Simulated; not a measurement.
Input:

TaSnO:
```
TaSnO
1.0
    3.98638     0.00000     0.00000
    0.00000     3.98638     0.00000
    0.00000     0.00000     6.62368
Ta Sn O
2 2 2
Direct
  0.00000   0.50000   0.67434
  0.50000   0.00000   0.32566
  0.00000   0.00000   0.00000
  0.50000   0.50000   0.00000
  0.50000   0.00000   0.60593
  0.00000   0.50000   0.39407
```

This is the PBEsol-relaxed structure.

Problem. All from PBEsol in a plane-wave PAW code, unless another level is named. Estimate the electronic character.

Solution. metallic (no gap).

Problem. Predict the density of states at the Fermi level.

Solution. 1.1 states/eV per atom (mean over ±0.08 eV).

Problem. What about the formation energy from the elements (no fitted shifts)?

Solution. -0.20 eV/atom.

Space group P4/nmm. The start of the workflow was typed in or built on a structure type; neither database checked (COD, Materials Project) lists it. Its standing as an ambient phase is unchecked. Symmetry was held in the PBEsol relaxation; whether a distortion lowers the energy is not shown. The run is not spin-polarised. The references are the lowest solids computed at this level, not always the standard phases (solids in place of the gases). Scalar-relativistic: spin–orbit coupling is off unless named, which matters more the heavier the elements.

Potentials: the earlier of the program's two PAW sets. The files were generated under PBE; for other functionals the program regenerates the frozen cores, and for LDA and PBEsol the local potential too.
